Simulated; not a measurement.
SiS2 in space group I-42d (No. 122; Si on 4a, S on 8d) at seven volumes, DFT-r²SCAN with PAW potentials, shape and atoms relaxed at each. One row is withheld.

```csv
V (Å³/atom),P (GPa)
20.347,3.26
21.018,1.99
21.689,0.92
22.360,0.00
23.030,-0.79
23.701,?
24.372,-2.05
```

Problem. Fit the shown pressures and predict the withheld one.

Solution. P = (3/2)B₀(x^(7/2) − x^(5/2))[1 + (3/4)(B′ − 4)(x − 1)] with x = (V₀/V)^(2/3). Least squares on the six rows gives V₀ = 22.358 Å³/atom, B₀ = 28.4 GPa, B′ = 4.15. At V = 23.701, x = 0.9619 and P = -1.47 GPa. The run itself gave -1.46 GPa.

The workflow started from a Materials Project entry (that database holds measured and hypothetical structures alike); the Crystallography Open Database files this formula in space group No. 122, but the cells were not matched. Its standing as an ambient phase is unchecked. The cell was relaxed with r²SCAN under the symmetry of its start; whether a distortion lowers the energy is not shown.

Potentials: the later of the program's two PAW sets.
